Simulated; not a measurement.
Here is the system:

YN:
```cif
data_NY
_chemical_formula_sum 'Y1 N1'
_space_group_name_H-M_alt 'P 1'
_space_group_IT_number 1
_cell_length_a 3.45209
_cell_length_b 3.45209
_cell_length_c 3.45209
_cell_angle_alpha 60.000
_cell_angle_beta 60.000
_cell_angle_gamma 60.000
loop_
_space_group_symop_operation_xyz
  'x, y, z'
loop_
_atom_site_label
_atom_site_type_symbol
_atom_site_fract_x
_atom_site_fract_y
_atom_site_fract_z
_atom_site_occupancy
Y1 Y 0.00000 0.00000 0.00000 1
N1 N 0.50000 0.50000 0.50000 1
```

This is the HSE06-relaxed structure.

**Question.** All from HSE06 (plane waves, PAW), unless another level is named. Estimate the smallest direct gap on the standard path.

**Answer.** 1.54 eV.

**Question.** Predict the band gap.

**Answer.** 1.08 eV (indirect).

**Question.** What about the valence-band maximum?

**Answer.** at Γ.

**Question.** What about the conduction-band minimum?

**Answer.** at X (3 equivalent valleys).

Space group Fm-3m (rock salt). The HSE06 relaxation kept the symmetry of its start. The run is not spin-polarised. The hybrid was solved on a coarse mesh, the path and, where they were found, the r²SCAN edge points; its band edges are the extreme levels among these. Spin–orbit coupling is left out wherever it is not named.

Potentials: the later of the program's two PAW sets.
